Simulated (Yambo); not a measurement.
Yambo run on InAlSb2 (space group P-4m2, No. 115). The wavefunctions are PBE (stringent potentials; pw.x of Quantum ESPRESSO, ONCV potentials, no spin-orbit coupling) ones on a 2×2×2 mesh (35 occupied bands); a = b = 4.481 Å, c = 6.315 Å, α = β = γ = 90.00°.

Yambo input:

```
rim_cut
gw0
dyson
el_el_corr
HF_and_locXC
ppa
em1d
RandQpts= 1000000
RandGvec= 1 Ry
EXXRLvcs= 100 Ry
VXCRLvcs= 400 Ry
Chimod= "HARTREE"
% BndsRnXp
 13 | 366 |
%
NGsBlkXp= 7 Ry
% LongDrXp
 1.0 | 1.0 | 1.0 |
%
PPAPntXp= 27.2114 eV
% GbndRnge
 1 | 366 |
%
GTermKind= "BG"
DysSolver= "n"
ExtendOut
% QPkrange
 1 | 1 | 35 | 36 |
%
```

k points by index: 1 = Γ.

The o-*.qp file then holds:

```
#    K-point    Band    Eo [eV]    E [eV]    E-Eo [eV]    Vxc [eV]    Vnlxc [eV]    Sc|Eo [eV]    Sc|E [eV]    dSc/dw|Eo [eV]    Re(Z)    Im(Z)
#
    1    35    0.000000    -0.474532    -0.474532    -12.53137    -14.26123    1.132887    1.255328    -7.019988    0.794923    -0.001410
    1    36    0.564633    0.790081    0.225448    -12.55859    -8.278232    -3.996988    -4.054914    -6.988123    0.795663    -0.001413
```
(The two width columns are left out.) Convergence of these settings isn't established.

Geometry relaxed with PBEsol.

The structure is a Materials Project entry; no match was found in the copy of COD used, and its stability was not checked.
